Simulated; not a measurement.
Input:

TiO2:
Space group P4₂/mnm (No. 136); a = 4.548 Å, b = 4.548 Å, c = 2.917 Å, α = 90.00°, β = 90.00°, γ = 90.00°

| atom | site | symmetry | x | y | z |
|---|---|---|---|---|---|
| Ti | 2b | m.mm | 0.0000 | 0.0000 | 0.5000 |
| O | 4g | m.2m | 0.3040 | 0.3040 | 0.5000 |

This is the LDA-relaxed structure.

Task: All from DFT-LDA with PAW potentials, unless another level is named. Estimate the Born charges (a third of the trace).

Result: Ti +6.76, O -3.38 e.

Task: Give the static dielectric constant ε0 (ions relaxed, cell fixed).

Result: 205 (xx = yy), 373 (zz).

Task: And the electronic dielectric constant ε∞ (DFPT)?

Result: 7.47 (xx = yy), 8.83 (zz).

Space group P4_2/mnm (rutile). The LDA relaxation kept the symmetry of its start; phonons on a q-mesh show weakly imaginary modes. The run is not spin-polarised.

Potentials: the later of the program's two PAW sets.
